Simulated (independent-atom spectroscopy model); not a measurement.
## TiZn₃: neutron scattering length density

Material: TiZn₃, density 6.933 g/cm³ (from a DFT-relaxed cell). Computed from tabulated neutron scattering lengths and cross sections; absorption goes as the wavelength, and magnetic scattering is left out.

Input settings:

```yaml
task: "neutron"
elements: ["Ti", "Zn"]
counts: [1, 3]
density: 6.933   # g/cm^3
wavelength: 1.54   # A
hydrogen: "none present"
```

Wavelength 1.54 Å.

- Scattering length density: 2.34 × 10⁻⁶ Å⁻²
- Critical q: 0.0108 Å⁻¹
- Absorption coefficient: 0.138 cm⁻¹
- Incoherent coefficient: 0.0531 cm⁻¹
- N × coherent cross section (no crystal structure): 0.233 cm⁻¹
- 1/e length, absorption and incoherent: 52.3 mm
- X-ray scattering length density at Cu Kα (rₑNΣf₁, Henke): 51.9 × 10⁻⁶ Å⁻²
